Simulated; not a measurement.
# Molecular dynamics of MgCu2-type ThOs₂

Computed with an electronic-structure code (plane waves, PAW, 420 eV cutoff): PBEsol, scalar-relativistic, no spin polarisation, Γ-centred 3×3×3 mesh, 0.05 eV Gaussian smearing. The datasets are the program's generated set soft_2.

The start was a prototype's sites filled with these elements; the Crystallography Open Database holds the compound in this structure.

A 2×1×1 supercell of the relaxed crystal (12 atoms) starts from its ideal positions with Maxwell–Boltzmann velocities for 600 K; NVT with a Langevin thermostat, time step 2.0 fs.

```xyz
12
Lattice="0.000 7.637 7.637 3.819 0.000 3.819 3.819 3.819 0.000" Properties=species:S:1:pos:R:3 pbc="T T T"
Th    5.728    5.728    5.728
Th    3.819    3.819    3.819
Os    0.955    0.955    0.955
Os    0.955    2.864    2.864
Os    2.864    0.955    2.864
Os    2.864    2.864    0.955
Th    5.728    9.546    9.546
Th    3.819    7.637    7.637
Os    0.955    4.773    4.773
Os    0.955    6.682    6.682
Os    2.864    4.773    6.682
Os    2.864    6.682    4.773
```

How do temperature, potential energy and pressure develop over the first steps?

Kinetic energy flows into the lattice: the temperature goes from 550 K to a minimum of 321 K at 28 fs and stands at 415 K after 40 fs, with the potential energy 24 meV/atom over the start. Starting from the bottom of their wells, the modes swing together and trade kinetic for potential energy, and the thermostat adds or takes energy besides: kinetic plus potential energy has changed by 6 meV/atom at the last step. On so few atoms its random kicks make the temperature jump from step to step. The run is far too short for thermal averages. The temperature counts 3N degrees of freedom, and the pressure holds the kinetic part.

```tsv
t (fs)	T (K)	E_pot − E_pot(0) (meV/atom)	P (GPa)	rms shift (Å)
0.0	550	0.0	-0.12	0.000
2.0	557	0.1	-0.11	0.005
4.0	537	0.4	-0.10	0.010
6.0	556	1.0	-0.07	0.015
8.0	500	1.7	-0.08	0.020
10.0	470	2.5	-0.07	0.025
12.0	506	3.5	0.00	0.030
14.0	506	4.7	0.05	0.035
16.0	509	6.1	0.11	0.039
18.0	447	7.6	0.12	0.044
20.0	385	9.1	0.13	0.048
22.0	380	10.6	0.18	0.052
24.0	347	12.1	0.22	0.056
26.0	340	13.6	0.27	0.059
28.0	321	15.1	0.31	0.063
30.0	348	16.6	0.39	0.066
32.0	355	18.1	0.45	0.070
34.0	376	19.5	0.52	0.073
36.0	369	21.0	0.56	0.076
38.0	394	22.4	0.63	0.079
40.0	415	23.8	0.70	0.083
```

Positions (Å) and forces (eV/Å) at t = 26.0 fs:

```xyz
12
Lattice="0.000 7.637 7.637 3.819 0.000 3.819 3.819 3.819 0.000" Properties=species:S:1:pos:R:3:forces:R:3 pbc="T T T"
Th    5.757    5.674    5.748    0.014    0.444   -0.255
Th    3.812    3.865    3.846    0.113   -0.336   -0.380
Os    0.964    1.029    0.946   -0.247   -0.747   -0.426
Os    0.944    2.879    2.839    0.174   -0.341    0.311
Os    2.839    0.948    2.799    0.406   -0.243    0.481
Os    2.892    2.876    0.973    0.338    0.328   -0.112
Th    5.745    9.510    9.581   -0.388    0.145   -0.455
Th    3.805    7.661    7.588    0.152   -0.524    0.442
Os    0.984    4.746    4.766   -0.026    0.269    0.090
Os    0.908    6.595    6.676    0.171    0.634    0.137
Os    2.919    4.749    6.673   -0.505    0.273    0.109
Os    2.893    6.680    4.791   -0.202    0.098    0.057
```

Cost: 100 s on 8 threads of Arm Neoverse V2 (shared host), peak memory 1.5 GiB.

Spin–orbit coupling, which matters for such heavy elements, is left out. The k-mesh is coarse, so small energy differences aren't converged.
